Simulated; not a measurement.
Input:

PbSe:
```cif
data_PbSe
_chemical_formula_sum 'Se1 Pb1'
_space_group_name_H-M_alt 'P 1'
_space_group_IT_number 1
_cell_length_a 4.36319
_cell_length_b 4.36319
_cell_length_c 4.36319
_cell_angle_alpha 60.000
_cell_angle_beta 60.000
_cell_angle_gamma 60.000
loop_
_space_group_symop_operation_xyz
  'x, y, z'
loop_
_atom_site_label
_atom_site_type_symbol
_atom_site_fract_x
_atom_site_fract_y
_atom_site_fract_z
_atom_site_occupancy
Se1 Se 0.00000 0.00000 0.00000 1
Pb1 Pb 0.50000 0.50000 0.50000 1
```

This is the HSE06-relaxed structure.

Problem. All from HSE06 in a plane-wave PAW code, unless another level is named. Give the Bader charges.

Solution. Se -0.97, Pb +0.97 e.

Space group Fm-3m (rock salt). The cell was relaxed with HSE06 under the symmetry of its start. Spin–orbit coupling is left out wherever it is not named.

Potentials: the later of the program's two PAW sets.
